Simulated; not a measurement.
# Polymorphs of LiGeN

Computed with DFT PBE, scalar-relativistic, plane waves, PAW. Settings: cutoff 420 eV, Γ-centred meshes spaced at most about 0.3 Å⁻¹, and about 0.25 Å⁻¹ or finer for metals (2π included), Gaussian smearing. No spin polarisation.

The zero of energy is the elements' standard structures at the same level (N₂ as a molecule); no fitted shifts are applied.

These are static total energies at zero pressure. Larger cells and other orderings weren't all tried, so the list isn't exhaustive. Kohn–Sham gaps at this level usually fall short of measured ones. The zero gap of P4/nmm, P4/mmm at 12.8 Å³/atom, P4/mmm at 12.5 Å³/atom, P-6m2 at 13.3 Å³/atom, P6_3/mmc and others may come from the functional, which often closes small gaps.

Invented guesses and database cells were relaxed alike, and ends that match in structure were merged. ΔE counts from the first row. Coordination counts N atoms around Ge and Li (those within 1.25 times the shortest such distance or 1.15 times the sum of covalent radii; a plus sign parts nearer from farther groups; the shortest distance is added where it is long for a bond). The ends were matched against large subsets of the Crystallography Open Database and the Materials Project, so a missing match doesn't prove that a structure is unreported.

```tsv
#	reached from	type and space group	atoms	Å³/atom	coordination	ΔE (meV/atom)	gap on mesh (eV)	in databases	checks
1	random cell	P3m1 (No. 156)	3	12.4	Li 3, Ge 3	0	1.28	no match	no imaginary mode on a 3×3×2 q mesh
2	a Materials Project cell	P6_3mc (No. 186)	6	12.4	Li 3, Ge 3	2	1.46	Materials Project	-
3	a cell proposed by chemical analogy	R3m (No. 160)	3	12.6	Li 3, Ge 3	24	1.55	no match	-
4	a cell proposed by chemical analogy	P6_3mc (No. 186)	6	12.7	Li 3, Ge 3	26	1.16	no match	-
5	a cell proposed by chemical analogy	Pnma (No. 62)	12	13.9	Li 2, Ge 3	94	0.94	no match	-
6	CaGaN type (P4/nmm)	P4/nmm (No. 129)	6	14.0	Li 1+4, Ge 1	351	0.00	no match	-
7	TmCoC type (Pmmm), changed on relaxing	P4/mmm (No. 123)	3	12.8	Li 4, Ge 2	393	0.00	no match	-
8	random cell	P4/mmm (No. 123)	3	12.5	Li 2, Ge 4	475	0.00	no match	-
9	BaSiAu type (P-6m2)	P-6m2 (No. 187)	3	13.3	Li 6 from 2.7 Å, Ge 3	602	0.00	no match	-
10	EuAgP type (P6_3/mmc)	P6_3/mmc (No. 194)	6	11.5	Li 3, Ge 6 from 2.6 Å	710	0.00	no match	-
11	random cell	P4/mmm (No. 123)	3	18.1	Li 8 from 3.3 Å, Ge 2	922	0.00	no match	-
12	HoCuSi type (P-6m2)	P-6m2 (No. 187)	3	12.7	Li 6 from 2.7 Å, Ge 6 from 2.7 Å	1444	0.00	no match	-
```

The first two are tied within the noise. The first: Space group P3m1 (No. 156), trigonal, a = 3.013 Å, c = 4.733 Å. Li is surrounded by 3 N at 2.15 Å; around Ge lie 3 N at 2.01 Å; around N lie 3 Ge at 2.01 Å and 3 Li at 2.15 Å. Its energy over the elements is −0.292 eV/atom. A negative formation energy is needed for stability but isn't enough: competing phases decide. It is an invented cell; the lowest one relaxed from a database has space group P6_3mc (No. 186) and lies 2 meV/atom higher.

```
CELL_PARAMETERS angstrom
3.01269 0.00000 0.00000
-1.50634 2.60906 0.00000
0.00000 0.00000 4.73350
ATOMIC_POSITIONS crystal
Li 0.00000 0.00000 0.25627
Ge 0.33333 0.66667 0.77681
N 0.66667 0.33333 0.98929
```

The second: Space group P6_3mc (No. 186), hexagonal, a = 3.016 Å, c = 9.430 Å. Around Li lie 3 N at 2.17 Å; Ge has 3 N at 2.01 Å; N has 3 Ge at 2.01 Å and 3 Li at 2.17 Å. Counting N atoms around Ge and Li, the first and the second both have Li 3, Ge 3. Shaken at random and relaxed again, row 9 falls into row 1, 0.60 eV/atom lower, so it is a saddle point or a shallow minimum. Cells without such a test can be saddle points. Some candidate types were left out of the draw beforehand, so a known form may be missing.
